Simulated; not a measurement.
LiTiSe₂:
```xyz
4
Lattice="3.5541 0.0000 0.0000 -1.7771 3.0780 0.0000 0.0000 0.0000 6.3353" Properties=species:S:1:pos:R:3 pbc="T T T"
Se     1.7771     1.0260     4.7778
Ti     0.0000     0.0000     0.0000
Se     0.0000     2.0520     1.5576
Li     0.0000     0.0000     3.1677
```

Relaxed with PBE+D3(BJ). Special points in fractions of this cell's reciprocal vectors: Γ (0.000, 0.000, 0.000); M (0.500, 0.000, 0.000); K (0.333, 0.333, 0.000); A (0.000, 0.000, 0.500); L (0.500, 0.000, 0.500); H (0.333, 0.333, 0.500).

Question: List the band energies nearest the Fermi level at these points for the unnamed program at the PBE+D3(BJ) with spin–orbit coupling level (PAW).

Answer: In eV from the Fermi level; about four levels below and three above (degenerate sets whole), none deeper than 8.9 eV; points with the same levels are listed once.

```tsv
k	below	above
Γ	-0.45 -0.45 0.00 0.00	0.15 0.15 0.16 0.16
M	-2.42 -2.42 -0.52 -0.52	1.07 1.07 1.43 1.43
K	-3.71 -3.71 -3.69 -3.69	0.82 0.82 1.11 1.11
A	-0.87 -0.87 -0.56 -0.56	0.12 0.12 0.13 0.13
L	-1.92 -1.92 -0.87 -0.87	1.07 1.07 1.39 1.39
H	-3.16 -3.16 -3.12 -3.12	0.62 0.62 0.66 0.66
```

Space group P-3m1. A made-up cell: these elements were put on the sites of a structure type; the Crystallography Open Database copy checked does not list it. Whether it is the stable phase at ambient conditions was not checked. Symmetry was held in the PBE+D3(BJ) relaxation; of distortions, only those at the zone centre were tested. The run is not spin-polarised. With an odd number of electrons in the cell and no spin polarisation, the count alone makes it a metal.

Potentials: the later of the program's two PAW sets.
